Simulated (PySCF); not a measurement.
A molecule has these computed properties:

```
Quantity                                                                                           Value
--------------------------------------------------------------------------------------------  ----------
dipole moment (PBE0/def2-TZVP, PySCF; gas phase, geometry PBE0-D3(BJ)/def2-SVP)                   0.51 D
mean static polarisability (PBE/def2-TZVP, PySCF; gas phase, geometry PBE0-D3(BJ)/def2-SVP)   50.5 bohr³
highest occupied level (PBE/def2-TZVP, PySCF; gas phase, geometry PBE0-D3(BJ)/def2-SVP)         -5.86 eV
highest occupied level (PBE0/def2-TZVP, PySCF; gas phase, geometry PBE0-D3(BJ)/def2-SVP)        -7.10 eV
orbital gap (PBE0/def2-TZVP, PySCF; gas phase, geometry PBE0-D3(BJ)/def2-SVP)                    7.17 eV
orbital gap (PBE/def2-TZVP, PySCF; gas phase, geometry PBE0-D3(BJ)/def2-SVP)                     4.95 eV
dipole moment (PBE/def2-TZVP, PySCF; gas phase, geometry PBE0-D3(BJ)/def2-SVP)                    0.54 D
mean static polarisability (PBE0/def2-TZVP, PySCF; gas phase, geometry PBE0-D3(BJ)/def2-SVP)  49.1 bohr³
```

Problem. To which candidate do these values belong?
(A) C3H4ClF (SMILES C/C(Cl)=C\F)
(B) C3H9FSi2 (SMILES F[SiH2]C1([SiH3])CC1)
(C) C2H6ClNSi2 (SMILES N#CC[Si@H]([SiH3])Cl)
(D) H3ClF2Si2 (SMILES F[Si](F)([SiH3])Cl)

Solution. A, C3H4ClF (SMILES C/C(Cl)=C\F). The others differ: H3ClF2Si2 (SMILES F[Si](F)([SiH3])Cl) has highest occupied level -7.85 eV (PBE/def2-TZVP, PySCF; gas phase, geometry PBE-D3(BJ)/def2-SVP) and orbital gap 6.40 eV (PBE/def2-TZVP, PySCF; gas phase, geometry PBE-D3(BJ)/def2-SVP); C2H6ClNSi2 (SMILES N#CC[Si@H]([SiH3])Cl) has highest occupied level -7.30 eV (PBE/def2-TZVP, PySCF; gas phase, geometry r2SCAN-D4/def2-SVP) and highest occupied level -8.48 eV (PBE0/def2-TZVP, PySCF; gas phase, geometry r2SCAN-D4/def2-SVP); C3H9FSi2 (SMILES F[SiH2]C1([SiH3])CC1) has orbital gap 6.49 eV (PBE/def2-TZVP, PySCF; gas phase, geometry ωB97X-D3(BJ)/def2-SVP) and highest occupied level -7.25 eV (PBE/def2-TZVP, PySCF; gas phase, geometry ωB97X-D3(BJ)/def2-SVP).
